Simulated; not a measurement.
CsCl-type AcTe

Method: r²SCAN, scalar-relativistic; no spin polarisation; PAW, 600 eV, 8×8×8 k-mesh, Gaussian smearing of 0.05 eV; PAW files: the program's generated set soft_2.

```
Ac Te
1.0
     4.07541    0.00000    0.00000
     0.00000    4.07541    0.00000
     0.00000    0.00000    4.07541
Ac Te
1 1
Direct
  0.00000 0.00000 0.00000
  0.50000 0.50000 0.50000
```

The cell came from substitution into a structure type; whether the compound takes it is for experiment to say.

Cell and atoms are those of this level's equilibrium.

The cell has space group Pm-3m (read at 0.01 Å). In it the stress is -0.03, -0.03, -0.03, 0.00, 0.00, 0.00 GPa and the largest force component 0.000 eV/Å. Each change below starts from this cell, without further relaxation. Stress is in GPa, positive in compression, in the order xx, yy, zz, yz, xz, xy; energies are counted from the cell above and are free energies with the smearing's entropy, which match forces and stress in a metal.

Task: What happens when atom 2 (Te) is moved by 0.02 Å along x?

Result: The energy changes by 0.6 meV per cell, and the force on it along the shift is -0.057 eV/Å (−F/u = 2.84 eV/Å²). Stress: -0.03, -0.02, -0.02, 0.00, 0.00, 0.00.
| atom | Fx (eV/Å) | Fy | Fz |
| --- | --- | --- | --- |
| Ac1 | 0.057 | 0.000 | 0.000 |
| Te2 | -0.057 | 0.000 | 0.000 |

Task: A single strain component, atoms carried along, gave the stress 0.03, 0.03, -0.07, 0.00, 0.00, 0.43. Which component, and about how large?

Result: An engineering strain of -2 % in xy; the energy changes by 1.8 meV per cell.

Task: All atoms and the cell are disturbed at random:
```
CELL_PARAMETERS angstrom
4.10699 0.02270 0.01706
0.02270 4.01409 0.01472
0.01706 0.01472 4.03109
ATOMIC_POSITIONS crystal
Ac 0.99775 0.00328 0.99865
Te 0.50225 0.49672 0.50135
```
Give the energy change, the stress and the forces.

Result: 8.7 meV per cell; stress 0.53, 1.36, 1.31, -0.20, -0.19, -0.28 GPa.
```tsv
atom	Fx (eV/Å)	Fy	Fz
Ac1	0.062	-0.086	0.034
Te2	-0.062	0.086	-0.034
```

For elements this heavy, spin–orbit coupling would shift levels and gaps; it isn't included here. The cell is a metal with an odd number of electrons, and spin polarisation wasn't tried.

Cost: 4 timed runs behind this (r2SCAN single point; inputs of 2 atoms) took 16 to 69 s of wall time each, on 2 threads of Arm Neoverse V2. Launch command: `dft run input.yaml --threads 2 --pin off --max-ram 3072MiB --backend cpu --events-out ev --progress --plain --runs-dir out`. The hosts were shared, so the times are rough. The program was a development build.
